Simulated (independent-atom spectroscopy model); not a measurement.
X-ray reflectivity of WS₂ / Si

Model calculation of the specular X-ray reflectivity by Parratt recursion with Névot-Croce roughness and Henke factors; no beam divergence or background; θ is the grazing angle of incidence, not 2θ. Photon energy 8047.8 eV; layers from the top.

```tsv
layer	density (g/cm³)	thickness (nm)	roughness of its top (nm)
WS₂	6.73	2.28	0.2
Si	2.33	substrate	0.5
```

| θ (°) | log₁₀ R |
| --- | --- |
| 0.1 | -0.02 |
| 0.15 | -0.03 |
| 0.2 | -0.06 |
| 0.25 | -0.63 |
| 0.3 | -0.99 |
| 0.35 | -1.22 |
| 0.4 | -1.39 |
| 0.45 | -1.54 |
| 0.5 | -1.68 |
| 0.55 | -1.80 |
| 0.6 | -1.91 |
| 0.65 | -2.02 |
| 0.7 | -2.12 |
| 0.75 | -2.23 |
| 0.8 | -2.32 |
| 0.85 | -2.42 |
| 0.9 | -2.52 |
| 0.95 | -2.62 |
| 1 | -2.72 |
| 1.05 | -2.81 |
| 1.1 | -2.91 |
| 1.15 | -3.02 |
| 1.2 | -3.12 |
| 1.25 | -3.22 |
| 1.3 | -3.33 |
| 1.35 | -3.44 |
| 1.4 | -3.55 |
| 1.45 | -3.66 |
| 1.5 | -3.78 |
| 1.55 | -3.89 |
| 1.6 | -4.00 |
| 1.65 | -4.12 |
| 1.7 | -4.22 |
| 1.75 | -4.32 |
| 1.8 | -4.41 |
| 1.85 | -4.49 |
| 1.9 | -4.56 |
| 1.95 | -4.61 |
| 2 | -4.65 |
| 2.05 | -4.68 |

The reflectivity stays below one half from 0.25° on. Away from its ends the grid shows no minima deeper than 0.02 in log₁₀ R, and log₁₀ R is -4.7 at 2.05°.
